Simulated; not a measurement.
Input and command of a calculation (plane waves; scalar-relativistic PAW potentials unless the input names others):

```yaml
crystal:
  lattice:
    - [3.5433795406, 0.0, 0.0]
    - [-1.7716897703, 3.0686566974, 0.0]
    - [0.0, 0.0, 6.2080710926]
  atoms:
    - { symbol: Zn, position: [0.0, 0.0, 0.9829119779], spin: 2.0 }
    - { symbol: Cd, position: [0.66666667, 0.33333333, 0.4886836473] }
    - { symbol: O, position: [0.66666667, 0.33333333, 0.1665293067] }
    - { symbol: O, position: [0.0, 0.0, 0.5978760681] }
basis:
  ecutwfc: 420
kpoints:
  mp_grid: { grid: [12, 12, 8] }
hamiltonian:
  xc: pbe
scf:
  occupations: { method: gaussian, width: 0.1 }
  max_iter: 100
output:
  forces: true
  eigenvalues: true
  stress: true
```

```bash
dft run input.yaml --threads 1 --pin off --max-ram 1331MiB --backend cpu --events-out ev --progress --plain --runs-dir out
```

What is wrong with this input?

The program refuses it, because of a moment without spin polarisation (crystal.atoms[0].spin: not typed → 2.0). Without that key it is accepted.

Abridged log:
```
Error: inconsistent input (magnetization.spin_polarized): false but per-atom `spin:`, `per_species`, `initial_magnetization`, `magnetic_field`, or `spin_locking` is set
```